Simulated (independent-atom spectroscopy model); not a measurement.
## Hf₉Re₄B: electron backscattering and penetration

Material: Hf₉Re₄B, density 14.813 g/cm³ (from a DFT-relaxed cell). Monte Carlo simulation with 6000 electron tracks, free-atom Dirac elastic cross sections and the Joy-Luo stopping power; no straggling, secondaries or channelling.

Input settings:

```yaml
task: "sem"
elements: ["Hf", "Re", "B"]
counts: [9, 4, 1]
density: 14.813   # g/cm^3
beam_energy: [2, 15, 20]   # keV
tilt: 30   # deg
```

Beam tilt 30° from the normal.

| beam (keV) | backscatter coefficient | mean exit energy / beam energy | depth holding 99 % of tracks (nm) | median deposition depth (nm) | radius holding 90 % of exits (nm) |
| --- | --- | --- | --- | --- | --- |
| 2 | 0.46 | 0.72 | 27 | 6.8 | 12 |
| 15 | 0.51 | 0.78 | 420 | 120 | 220 |
| 20 | 0.50 | 0.79 | 670 | 180 | 350 |

Run: 0.89 s of CPU time on 1 thread of Intel(R) Xeon(R) Processor @ 2.60GHz (shared host), peak memory 0.87 GiB.
